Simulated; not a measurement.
Here is the system:

SnO$_{2}$:
```xyz
6
Lattice="3.5494 0.0000 0.0000 0.0000 3.5494 0.0000 0.0000 0.0000 5.4285" Properties=species:S:1:pos:R:3 pbc="T T T"
Sn     0.0000     0.0000     0.0000
Sn     1.7747     1.7747     2.7142
O      0.0000     1.7747     0.9617
O      0.0000     1.7747     3.6759
O      1.7747     0.0000     1.7525
O      1.7747     0.0000     4.4668
```

This is the r²SCAN-relaxed structure.

Problem. All from r²SCAN (plane waves, PAW), unless another level is named. Estimate the Bader charges.

Solution. Sn +2.58, O -1.29 e.

Space group P4_2/nmc. The cell is a constructed one: a structure type filled with these elements; neither database checked (COD, Materials Project) lists it. It is not the phase usual at ambient conditions (space group No. 136). The cell was relaxed with r²SCAN under the symmetry of its start. At this level the phase is mechanically unstable. Scalar-relativistic: spin–orbit coupling is off unless named, which matters more the heavier the elements.

Potentials: the later of the program's two PAW sets.
